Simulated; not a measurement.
Relaxed candidate structures of MgSnO3:

A. Pm-3m (No. 221), cP5, cubic perovskite type; a = 3.9869 Å, b = 3.9869 Å, c = 3.9869 Å, α = 90.00°, β = 90.00°, γ = 90.00°; Mg 1a (0.000, 0.000, 0.000); Sn 1b (0.500, 0.500, 0.500); O 3c (0.000, 0.500, 0.500)

B. R-3, hexagonal axes (No. 148), hR10; a = b = 5.279 Å, c = 14.107 Å, α = β = 90.00°, γ = 120.00°; Mg 6c (0.000, 0.000, 0.357); Sn 6c (0.000, 0.000, 0.147); O 18f (0.364, 0.036, 0.084)

Order them by energy per atom (lowest first) at the level PBEsol (plane waves to 420 eV, PAW, scalar-relativistic).

B (reference, the lowest among the structures calculated here), A (+620 meV/atom)

Give each candidate's band gap.

No candidate is metallic. A: 0.97 eV (no spin-orbit coupling); B: 2.74 eV (no spin-orbit coupling).

Each run could gain symmetry but not lose that of its start, so entries can be saddle points. From databases, or of a type measured for this composition: R-3, hR10; the others are generated cells (placed on structure types, drawn at random, substituted or restacked) that were not matched to a known phase here. Static energies at zero pressure. Both runs use a Γ-centred 8×8×8 k-mesh. No spin polarisation in the result.
